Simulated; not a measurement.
## Pa2O in the antiCdI2 structure

Computed with an electronic-structure code (plane waves, PAW, 420 eV cutoff): LDA, scalar-relativistic, collinear spin, Γ-centred 12×12×6 mesh, 0.05 eV Gaussian smearing. The datasets are the program's generated set soft_2.

Space group P-3m1 (No. 164). a = 3.282 Å, b = 3.282 Å, c = 5.938 Å, α = 90.00°, β = 90.00°, γ = 120.00°
```json
{"atom": "Pa", "site": "2d", "symmetry": "3m.", "x": "0.3333", "y": "0.6667", "z": "0.2503"}
{"atom": "O", "site": "1a", "symmetry": "-3m.", "x": "0.0000", "y": "0.0000", "z": "0.0000"}
```

The cell came from substitution into a structure type; whether the compound takes it is for experiment to say.

Magnetic state: non-magnetic, site spin moments none.

Question: Which orbitals carry the states at the Fermi level, and how many states are there?

Answer: Within 0.1 eV of it: Pa 5f 64 %, Pa 6d 27 % (shares among the projected shells). The density of states at the Fermi level is about 3.5 states/eV per cell, averaged over 0.3 eV.

Density of states (tetrahedra, averaged over 0.3 eV; states/eV per cell of 3 atoms; energy in eV from the Fermi level):

```tsv
E (eV)	DOS
-3.40	0.0
-3.10	0.2
-2.80	0.6
-2.50	1.0
-2.20	1.3
-1.90	2.1
-1.60	2.2
-1.30	2.2
-1.00	3.6
-0.70	4.7
-0.40	5.6
-0.10	3.5
0.20	4.3
0.50	9.9
0.80	12.4
1.10	12.0
1.40	12.1
1.70	12.2
2.00	14.1
2.30	7.0
2.60	4.7
2.90	2.4
3.20	1.7
3.50	1.8
3.80	2.2
4.10	2.7
4.40	3.0
4.70	2.3
5.00	2.4
```

No spin–orbit coupling, a notable omission for heavy elements. The run wasn't fully tested for a lower electronic state. The starting moments died out; a magnetic state reached from other starts isn't excluded.

The run behind this (3 atoms in its input, 2 SCF iterations) took 43 s (wall time) on 4 threads (processor not recorded). Launch command: `dft run input.yaml --threads 4 --pin off --max-ram 4096MiB --backend cpu --events-out ev --progress --plain --runs-dir out`. The program was a development build.
